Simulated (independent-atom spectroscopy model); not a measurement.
## Li₃Pb: photoelectron survey

Material: Li₃Pb, density 5.065 g/cm³ (from a cell in the Crystallography Open Database). Simulated without chemical shifts from Dirac-Slater cross sections, dipole angular factors and TPP-2M paths; analyser transmission is flat. The TPP-2M gap parameter is set to 0, which shortens the paths if the solid is an insulator. At this photon energy non-dipole terms are ignored and TPP-2M is extrapolated. Listed are full shells bound by more than 14 eV, with kinetic energy above 150 eV and area above 1 % of the strongest (a doublet is listed only if both partners pass the cuts on binding and kinetic energy, and then whole if its stronger partner passes 1 %); Auger lines and the 2s levels of N, O and F are left out, and shallow levels are bands in real solids.

Conditions: photon energy 9251.7 eV, 45° between source and analyser.

Peaks as binding energy (eV) (assignment, relative intensity): 18.1 (Pb 5d5/2, 3.0), 20.7 (Pb 5d3/2, 2.3), 83.3 (Pb 5p3/2, 6.1), 106.4 (Pb 5p1/2, 3.8), 136.9 (Pb 4f7/2, 2.9), 141.7 (Pb 4f5/2, 2.4), 147.0 (Pb 5s, 3.5), 412.2 (Pb 4d5/2, 23.8), 434.3 (Pb 4d3/2, 18.0), 643.5 (Pb 4p3/2, 31.1), 761.9 (Pb 4p1/2, 18.4), 891.8 (Pb 4s, 14.7), 2484.0 (Pb 3d5/2, 92.4), 2586.0 (Pb 3d3/2, 69.0), 3066.0 (Pb 3p3/2, 100.0), 3554.0 (Pb 3p1/2, 53.6), 3851.0 (Pb 3s, 36.2).

No peak is listed for Li: its lines are not excited, lie outside the range or fall under the cut.
